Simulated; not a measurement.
Starting cell, Sn (beta-Sn type, space group I4_1/amd):

```xyz
2
Lattice="-2.9166 2.9166 1.5790 2.9166 -2.9166 1.5790 2.9166 2.9166 -1.5790" Properties=species:S:1:pos:R:3 pbc="T T T"
Sn     0.0000     2.9166     0.7895
Sn     0.0000     0.0000     0.0000
```

Scan: atom 1 (Sn, nearest neighbour Sn at 3.022 Å; its periodic images, 3.16 Å or more away, move with it) is displaced along Cartesian z, direction (0.000, 0.000, 1.000) in Cartesian axes, by s. The other atoms stay.

Calculation: PBEsol (plane waves to 420 eV, PAW, scalar-relativistic). k mesh 13×13×13 (Γ-centred), Fermi-Dirac smearing 0.05 eV. The energy includes the smearing's −TS. With partly filled bands, energies and forces of such displacements shift with the k mesh and the smearing. Sn was relaxed with its symmetry unable to fall. The PAW data are the program's earlier set. The zero of ΔE is the undisplaced structure. The last digit holds for this mesh only.

```json
[
 {"s (Å)": "-0.600", "ΔE (meV/cell)": "withheld"},
 {"s (Å)": "-0.480", "ΔE (meV/cell)": "36.18"},
 {"s (Å)": "-0.360", "ΔE (meV/cell)": "23.29"},
 {"s (Å)": "-0.240", "ΔE (meV/cell)": "11.09"},
 {"s (Å)": "-0.120", "ΔE (meV/cell)": "2.85"},
 {"s (Å)": "0.000", "ΔE (meV/cell)": "0.00"},
 {"s (Å)": "0.120", "ΔE (meV/cell)": "2.85"},
 {"s (Å)": "0.240", "ΔE (meV/cell)": "11.09"},
 {"s (Å)": "0.360", "ΔE (meV/cell)": "23.29"},
 {"s (Å)": "0.480", "ΔE (meV/cell)": "36.18"},
 {"s (Å)": "0.600", "ΔE (meV/cell)": "withheld"}
]
```

### Question
Fit an even polynomial form (powers 2, 4, 6) to the given rows and predict ΔE at s = 0.600.

### Answer
Least squares on the 9 given rows: ΔE = (200.5)·s² + (-124.2)·s⁴ + (-280.1)·s⁶, in meV/cell with s in Å; root-mean-square residual 0.006 meV/cell. At 0.600 the fit gives 43.02 meV/cell; the calculation gives 46.26 meV/cell, so the extrapolation is off by -3.24 (-7.0 %). The quadratic term alone would give 72.18 meV/cell.

(A displaced cell: forces are minus the slopes of the energy, force constants its curvatures, and phonons follow from these.)
